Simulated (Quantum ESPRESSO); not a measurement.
```
KSrCFO3
1.0
    5.25980     0.00000     0.00000
   -2.62990     4.55512     0.00000
    0.00000     0.00000     4.69560
Sr K F O C
1 1 1 3 1
Direct
  0.66667   0.33333   0.50000
  0.00000   0.00000   0.00000
  0.66667   0.33333   0.00000
  0.61804   0.80902   0.50000
  0.19098   0.38196   0.50000
  0.19098   0.80902   0.50000
  0.33333   0.66667   0.50000
```
The cell was made here from an entry of the Crystallography Open Database (unchecked): atoms relaxed with PBE in the measured cell (PBE without dispersion, pw.x of a modified build of Quantum ESPRESSO, symmetry kept).  Stability against distortions was not tested.

A lattice sum over point charges, one formal value an element (K +1, Sr +2, C +4, O -2, F -1), with no Sternheimer factor, costs far less than a self-consistent run. Taken along the main axis of each site's self-consistent tensor, it gives:

```csv
site,"V along that axis, point charges (a.u.)"
Sr (atom 1),0.000
K (atom 2),-0.034
F (atom 3),0.060
C (atom 7),0.390
```

**Question.** How do the values of a PBE PAW density (pw.x of Quantum ESPRESSO, JTH datasets) with the all-electron reconstruction of Petrilli and co-workers compare?

**Answer.** 
| site | Vzz, PAW (a.u.) | PAW over point charges |
|---|---|---|
| Sr | -0.304 | – |
| K | -0.198 | 5.9 |
| F | -0.077 | -1.3 |
| C | 0.378 | 1.0 |
Along that axis the sign differs on F.  Cores are frozen. Against all-electron runs on small test molecules, this scheme's |Vzz| missed by +10 % on K, −6 to +4 % (−29 % in KF) on F, −2 to +6 % on O, +9 % on C. Sr had no test against all-electron runs. Where η passes 0.9 the sign of Vzz means little.
